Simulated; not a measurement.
According to r²SCAN+D4 in a plane-wave PAW code, Li in the 9R (Sm type) structure (R-3m) relaxes to a = 3.091 Å, c = 22.740 Å. Li on 6c has 12 nearest neighbours from 3.09 Å (anticuboctahedral); Li on 3a has 12 nearest neighbours from 3.09 Å (cuboctahedral).

Electronic character: metallic (no gap).

The first step of the workflow began from a Materials Project structure, measured or hypothetical; the Crystallography Open Database files this formula in space group No. 166, but the cells were not matched. It is not the phase usual at ambient conditions (space group No. 229). Symmetry was held in the r²SCAN+D4 relaxation; whether a distortion lowers the energy is not shown. The pairwise dispersion correction was not fitted to metals. Axis ratios of metals converge slowly with the k-mesh, so a and c are less sure than the volume.

Potentials: the later of the program's two PAW sets.
